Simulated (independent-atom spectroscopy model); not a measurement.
# Microprobe k-ratios of PrAsO₄

Material: PrAsO₄, density 5.973 g/cm³ (from a DFT-relaxed cell). k-ratios are calculated against notional pure-element standards by Monte Carlo with 8000 tracks; absorption is included, secondary fluorescence is not, and H to Be give no line. Absorption of lines under 1 keV comes from tables that are poor there, so their k-ratios are uncertain by tens of per cent; lines near an edge of the matrix are ill-defined too.

Beam 15 keV at normal incidence, take-off angle 40°.

```
 line  mass share (%)  k-ratio  k / mass fraction  escaping fraction  mean depth (nm)
Pr Lα            50.4    0.440               0.87               0.95              230
As Lα            26.8    0.137               0.51               0.39              300
 O Kα            22.9    0.148               0.65               0.34              320
```

Run: 0.70 s of CPU time on 1 thread of Intel(R) Xeon(R) Processor @ 2.60GHz (shared host), peak memory 0.87 GiB. The time includes the standards where they had not yet been cached.
